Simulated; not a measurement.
Values for one crystal, relaxed and computed with PBE (plane waves, PAW); other levels are named.

```yaml
volume_per_atom: 9.72 Å³
band_gap: 0.41 eV (indirect)
Formation energy from the elements (no fitted shifts): 4.0 kJ/mol of atoms
smallest_direct_gap_on_the_standard_path: 2.38 eV
electron_effective_mass: 0.17, 0.17, 0.45 mₑ (principal values)
Pressure derivative B′: 4.6
conduction_band_minimum: at X (3 equivalent valleys)
```

### Question
Which of these materials gives this?
(A) GaN, rock salt
(B) KI, rock salt
(C) MgS, rock salt
(D) CaO, rock salt

### Answer
A, GaN, rock salt

Space group Fm-3m (rock salt). This is a known high-pressure phase of the composition, computed here at zero pressure and temperature. The PBE relaxation kept the symmetry of its start; whether a distortion lowers the energy is not shown. The volume moved by -25 % from the start of the relaxation. The references are the lowest solids computed at this level, not always the standard phases (solids in place of the gases). Scalar-relativistic: spin–orbit coupling is off unless named, which matters more the heavier the elements.

Potentials: the later of the program's two PAW sets.
